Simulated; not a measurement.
CuCl:
Space group P6₃mc (No. 186); a = b = 3.819 Å, c = 6.320 Å, α = β = 90.00°, γ = 120.00°

| atom | site | symmetry | x | y | z |
|---|---|---|---|---|---|
| Cu | 2b | 3m. | 0.3333 | 0.6667 | 0.0080 |
| Cl | 2b | 3m. | 0.3333 | 0.6667 | 0.3770 |

Relaxed at zero pressure with the unnamed program at the PBE level (PAW).

Task: The volume is raised by 6 % and shape and atoms relax at that volume. What pressure results, and how do the axes share the change?

Result: -2.4 GPa; a 2.2 %, b 2.2 %, c 1.6 %; the energy rises by 10 meV/atom.

Task: The gap sampled on the k-mesh is 0.56 eV before. And after?

Result: 0.46 eV.

Task: Give the new structure.

Result: 
Space group P6₃mc (No. 186); a = 3.901 Å, b = 3.901 Å, c = 6.419 Å, α = 90.00°, β = 90.00°, γ = 120.00°

```csv
atom,site,symmetry,x,y,z
Cu,2b,3m.,0.3333,0.6667,0.0074
Cl,2b,3m.,0.3333,0.6667,0.3776
```

The phase is kept; no other phase was compared at this pressure.

Space group P6_3mc (wurtzite). The workflow started from an entry of the Crystallography Open Database (COD), which files this formula under 2 space groups. It is not the phase usual at ambient conditions (space group No. 216). Symmetry was held in the PBE relaxation; whether a distortion lowers the energy is not shown. The run is not spin-polarised.

Potentials: the later of the program's two PAW sets.
